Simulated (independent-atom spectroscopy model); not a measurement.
# Electron backscattering and penetration of Sm₃SiAgS₇

Material: Sm₃SiAgS₇, density 5.206 g/cm³ (from a DFT-relaxed cell). Monte Carlo simulation with 6000 electron tracks, free-atom Dirac elastic cross sections and the Joy-Luo stopping power; no straggling, secondaries or channelling.

Input settings:

```yaml
task: "sem"
elements: ["Sm", "Si", "Ag", "S"]
counts: [3, 1, 1, 7]
density: 5.206   # g/cm^3
beam_energy: [7, 30, 50]   # keV
tilt: 30   # deg
```

Beam tilt 30° from the normal.

```
beam (keV)  backscatter coefficient  mean exit energy / beam energy  depth holding 99 % of tracks (nm)  median deposition depth (nm)  radius holding 90 % of exits (nm)
         7                     0.39                            0.73                                330                            93                                180
        30                     0.41                            0.74                               3300                           970                               1900
        50                     0.42                            0.74                               7800                          2300                               4500
```

Run: 2.9 s of CPU time on 1 thread of Intel(R) Xeon(R) Processor @ 2.60GHz (shared host), peak memory 0.87 GiB.
